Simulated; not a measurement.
Re:
```yaml
crystal:
  lattice:
    - [2.75138, 0.00000, 0.00000]
    - [-1.37569, 2.38276, 0.00000]
    - [0.00000, 0.00000, 17.76254]
  atoms:
    - { symbol: Re, position: [0.00000, 0.00000, 0.62501] }
    - { symbol: Re, position: [0.33333, 0.66667, 0.74966] }
    - { symbol: Re, position: [0.00000, 0.00000, 0.87491] }
    - { symbol: Re, position: [0.33333, 0.66667, 0.00000] }
    - { symbol: Re, position: [0.00000, 0.00000, 0.12509] }
    - { symbol: Re, position: [0.33333, 0.66667, 0.25034] }
    - { symbol: Re, position: [0.00000, 0.00000, 0.37499] }
    - { symbol: Re, position: [0.66667, 0.33333, 0.50000] }
```

Relaxed with PBEsol. Special points in fractions of this cell's reciprocal vectors: Γ (0.000, 0.000, 0.000); M (0.500, 0.000, 0.000); K (0.333, 0.333, 0.000); A (0.000, 0.000, 0.500); L (0.500, 0.000, 0.500); H (0.333, 0.333, 0.500).

List the band energies nearest the Fermi level at these points for the unnamed program at the PBEsol level (PAW).

In eV from the Fermi level; about four levels below and three above (degenerate sets whole), none deeper than 8.9 eV; points with the same levels are listed once.

| k | below | above |
|---|---|---|
| Γ | -1.04 -1.04 -0.87 -0.87 | 0.40 0.40 0.61 |
| M | -1.39 -0.87 -0.58 -0.41 | 0.35 0.36 0.40 |
| K | -0.15 -0.08 -0.05 -0.01 | 0.66 1.36 1.45 |
| A | -1.17 -1.17 -0.92 -0.92 | 0.06 0.11 0.50 0.50 |
| L | -0.67 -0.64 -0.62 -0.40 | 0.15 0.59 1.46 |
| H | -2.15 -0.15 -0.08 -0.05 | 0.01 0.51 1.35 |

Space group P-6m2. The start of the workflow was typed in or built on a structure type; neither database checked (COD, Materials Project) lists it. It is not the phase usual at ambient conditions (space group No. 194). Symmetry was held in the PBEsol relaxation; its stability against distortions is not shown here. The run is not spin-polarised. Spin–orbit coupling is left out wherever it is not named.

Potentials: the earlier of the program's two PAW sets. The files were generated under PBE; for other functionals the program regenerates the frozen cores, and for LDA and PBEsol the local potential too.
